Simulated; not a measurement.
FeAs$_{2}$ in space group Pnnm (No. 58; Fe on 2a, As on 4g), PBE in a plane-wave PAW code. The conduction-band minimum lies on the Γ–Z line, 56 % of the way from Γ, with 2 equivalent valleys. Second derivatives d²E/dk² of the lowest band at one valley (eV·Å²), along Cartesian directions:

```
direction  d²E/dk²
---------  -------
[100]        8.840
[010]        1.510
[001]        4.760
[110]        5.173
[101]        6.799
[011]        3.135
```

Problem. Find the principal effective masses, the density-of-states mass and the conductivity mass.

Solution. Off-diagonal terms follow from H_xy = H[110] − (H_xx + H_yy)/2, and m*/mₑ = 7.620 eV·Å² over each eigenvalue: 0.86, 1.6, 5.0. One valley's DOS mass (m₁m₂m₃)^(1/3) = 1.9, conductivity mass 3/(Σ 1/mᵢ) = 1.5 mₑ.

Problem. What effective density of states Nc follows at 300 K for parabolic valleys?

Solution. Nc = 2.509e19 × 2 × (1.9)^(3/2) ≈ 1.3e20 cm⁻³.

The workflow started from an entry of the Crystallography Open Database (COD). Whether it is the stable phase at ambient conditions was not checked. The PBE relaxation kept the symmetry of its start; whether a distortion lowers the energy is not shown. The workflow began spin-polarised and lost its moments. Scalar-relativistic: spin–orbit coupling is off unless named, which matters more the heavier the elements.

Potentials: the later of the program's two PAW sets.

Edges and masses are those of Kohn–Sham bands, whose gap is no quasiparticle gap.
